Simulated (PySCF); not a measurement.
A molecule has these computed properties:

- mean static polarisability (CAM-B3LYP/def2-TZVPD, PySCF; gas phase, geometry PBE0-D3(BJ)/def2-SVP) = 69.1 bohr³
- highest occupied level (CAM-B3LYP/def2-TZVPD, PySCF; gas phase, geometry PBE0-D3(BJ)/def2-SVP) = -16.14 eV
- orbital gap (PBE/def2-TZVPD, PySCF; gas phase, geometry PBE0-D3(BJ)/def2-SVP) = 2.76 eV
- mean static polarisability (PBE/def2-TZVPD, PySCF; gas phase, geometry PBE0-D3(BJ)/def2-SVP) = 70.9 bohr³
- orbital gap (CAM-B3LYP/def2-TZVPD, PySCF; gas phase, geometry PBE0-D3(BJ)/def2-SVP) = 7.21 eV
- highest occupied level (PBE/def2-TZVPD, PySCF; gas phase, geometry PBE0-D3(BJ)/def2-SVP) = -13.53 eV

### Question
Identify it.
A. Cl2Ge (SMILES [Cl][Ge][Cl])
B. Cl2Sr (SMILES [Cl][Sr][Cl])
C. H4O2Ti (SMILES [OH][TiH2][OH])
D. Cl3Ti+ (SMILES [Cl][Ti+]([Cl])[Cl])

### Answer
D, Cl3Ti+ (SMILES [Cl][Ti+]([Cl])[Cl]). The others differ: Cl2Sr (SMILES [Cl][Sr][Cl]) has highest occupied level -6.60 eV (PBE/def2-TZVPD, PySCF; gas phase, geometry B3LYP-D3(BJ)/def2-TZVP) and orbital gap 3.77 eV (PBE/def2-TZVPD, PySCF; gas phase, geometry B3LYP-D3(BJ)/def2-TZVP); Cl2Ge (SMILES [Cl][Ge][Cl]) has highest occupied level -7.07 eV (PBE/def2-TZVPD, PySCF; gas phase, geometry PBE0-D3(BJ)/def2-TZVP) and orbital gap 3.21 eV (PBE/def2-TZVPD, PySCF; gas phase, geometry PBE0-D3(BJ)/def2-TZVP); H4O2Ti (SMILES [OH][TiH2][OH]) has highest occupied level -6.69 eV (PBE/def2-TZVPD, PySCF; gas phase, geometry B3LYP-D3(BJ)/def2-TZVP) and orbital gap 3.40 eV (PBE/def2-TZVPD, PySCF; gas phase, geometry B3LYP-D3(BJ)/def2-TZVP).
